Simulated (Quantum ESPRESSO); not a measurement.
BaSr$_{3}$O$_{4}$: field gradients at the nuclei

```
CELL_PARAMETERS angstrom
      5.32770     0.00000     0.00000
      0.00000     5.32770     0.00000
      0.00000     0.00000     5.32770
ATOMIC_POSITIONS crystal
  Ba 0.50000 0.50000 0.50000
  Sr 0.50000 0.00000 0.00000
  Sr 0.00000 0.50000 0.00000
  Sr 0.00000 0.00000 0.50000
  O  0.00000 0.50000 0.50000
  O  0.50000 0.00000 0.50000
  O  0.50000 0.50000 0.00000
  O  0.00000 0.00000 0.00000
```
The geometry is a computed Materials Project entry, not a measured one. It is BaSr3O4 in Pm-3m; whether this form has been observed was not checked. Stability against distortions was not tested.

Principal values are ordered |Vxx| ≤ |Vyy| ≤ |Vzz|, η = (Vxx − Vyy)/Vzz, and C_Q = eQVzz/h is given by its size. Cores are frozen. Against all-electron runs on small test molecules, this scheme's |Vzz| missed by −2 to +6 % on O. Static lattice: thermal averaging is not included.

Quadrupole moments taken as inputs (sizes, barn, from the tables of PySCF and pymatgen): ¹³⁷Ba 0.245, ⁸⁷Sr 0.305, ¹⁷O 0.0256.

**Question.** What do the calculations give at each independent site (field gradients by the PAW reconstruction of the field gradient on a scalar-relativistic PBE ground state (a modified build of Quantum ESPRESSO, JTH datasets), 22.5 Ha, k-mesh 4×4×4 through Γ)?

**Answer.** 
```tsv
site	site symmetry	Vzz (a.u.)	η_Q	∣C_Q∣ (MHz)
Ba (atom 1)	m-3m	0	–	0 (¹³⁷Ba)
Sr (atoms 2, 3, 4)	4/mmm	under 0.02	–	under 1.4 (⁸⁷Sr)
O1 (atoms 5, 6, 7)	4/mmm	-0.321	0.00	1.93 (¹⁷O)
O2 (atom 8)	m-3m	0	–	0 (¹⁷O)
```
